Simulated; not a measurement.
The relaxed structure here is a generated cell of ScAu: the first start was made by placing the elements on the sites of a structure type, and the end was not matched to a known phase here, so it may be hypothetical.

The end point of a relaxation of ScAu. Space group I2₁3 (No. 199), AFLOW prototype AB_cI16_199_a_a (B_a). Calculation: PBEsol (plane waves to 420 eV, PAW, scalar-relativistic).

Space group I2₁3 (No. 199); a = 6.712 Å, b = 6.712 Å, c = 6.712 Å, α = 90.00°, β = 90.00°, γ = 90.00°

```json
[
 {"atom": "Au", "site": "8a", "symmetry": ".3.", "x": "0.4896", "y": "0.4896", "z": "0.4896"},
 {"atom": "Sc", "site": "8a", "symmetry": ".3.", "x": "0.2450", "y": "0.2450", "z": "0.2450"}
]
```
(The calculation used a cell of 8 atoms; values per cell refer to that cell.)

```json
{
  "volume_per_atom": "18.90 Å³",
  "density": "10.63 g/cm³",
  "band_gap": "zero (metallic)",
  "Density of states at the Fermi level": "about 0.71 states/eV/atom (0.05 eV Fermi–Dirac broadening, 10×10×10 k-mesh)",
  "shortest_distances": "Au–Sc 2.84 Å; Au–Au 3.22 Å; Sc–Sc 3.29 Å",
  "k-mesh": "10×10×10"
}
```

Band energies at high-symmetry points (eV from the Fermi level; labels of this space group; no spin-orbit coupling), from −5 eV up to 1.2 eV:

```json
[
 {"point": "Γ", "energies": "-4.39 -4.39 -4.39 -3.56 -3.56 -3.56 -2.25 -2.25 -2.25 -0.28 -0.25 -0.25 -0.25 -0.25 -0.25 0.83 0.83"},
 {"point": "H", "energies": "-4.76 -4.76 -4.76 -4.75 -4.73 -4.73 -4.18 -4.18 -4.18 -3.59 -3.59 -3.59 -3.53 -3.53 -2.68 -2.68 -2.68 -1.52 -1.52 -1.52 -0.06 -0.06 -0.06 0.95 1.04 1.04 1.04 1.06 1.06"},
 {"point": "N", "energies": "-4.93 -4.88 -4.83 -4.82 -4.70 -4.68 -4.67 -4.56 -4.49 -4.44 -2.78 -2.72 -1.62 -1.48 0.11 0.14 0.29 0.32 0.62 0.72 0.92 1.00"},
 {"point": "P", "energies": "-4.88 -4.88 -4.83 -4.83 -4.76 -4.76 -4.68 -4.68 -4.60 -4.60 0.37 0.37 0.41 0.41 0.58 0.58 0.69 0.69"}
]
```

No spin polarisation in the result.

The run could not lose the symmetry of its start: the end is stationary, and may be a saddle point rather than a minimum.
